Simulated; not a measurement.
With r²SCAN (plane waves, PAW), TaCu3Te4 in the cubic phase (P-43m; Ta on 1a, Cu on 3d, Te on 4e) relaxes to a = 5.961 Å. Ta has 4 nearest neighbours from 2.65 Å (tetrahedral); Cu has 4 nearest neighbours from 2.60 Å (tetrahedral). Against the elements it lies at -0.33 eV/atom, with no fitted shifts.

The Kohn–Sham gap is 1.32 eV (indirect). The valence maximum lies at R and the conduction minimum at X (3 equivalent valleys). The screened hybrid HSE06 puts the gap at 1.79 eV. Gap from r²SCAN with spin–orbit coupling: 1.21 eV. Electrons at the band edge weigh 0.75, 0.75, 2.5 mₑ (principal values).

The bulk modulus is 34.1 GPa. Bader charges are Ta +1.38, Cu +0.15, Te -0.46 e.

The first step of the workflow began from a Materials Project structure, measured or hypothetical; the Crystallography Open Database copy checked does not list it. Its standing as an ambient phase is unchecked. The cell was relaxed with r²SCAN under the symmetry of its start; its stability against distortions is not shown here. No spin polarisation was allowed. The references are the lowest solids computed at this level, not always the standard phases. Scalar-relativistic: spin–orbit coupling is off unless named, which matters more the heavier the elements.

Potentials: the later of the program's two PAW sets.
